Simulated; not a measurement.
**Question.** NbP in space group I4_1md (No. 109; Nb on 4a, P on 4a) is relaxed with LDA in a plane-wave PAW code. What lattice parameters of the conventional cell result?

**Answer.** a = 3.304 Å, c = 11.229 Å.

**Question.** Give the free coordinates with the occupied sites.

**Answer.** In one choice of origin and axes:

```tsv
atom	site	symmetry	x	y	z
Nb	4a	2mm.	0.0000	0.0000	0.7502
P	4a	2mm.	0.0000	0.0000	0.3324
```

**Question.** Is it a metal or does it have a gap at this level?

**Answer.** No gap at this level.

The cell was relaxed with LDA under the symmetry of its start. The run is not spin-polarised. A small band overlap can be real or an error of a semilocal functional. Spin–orbit coupling is left out wherever it is not named.

Potentials: the earlier of the program's two PAW sets. The files were generated under PBE; for other functionals the program regenerates the frozen cores, and for LDA and PBEsol the local potential too.
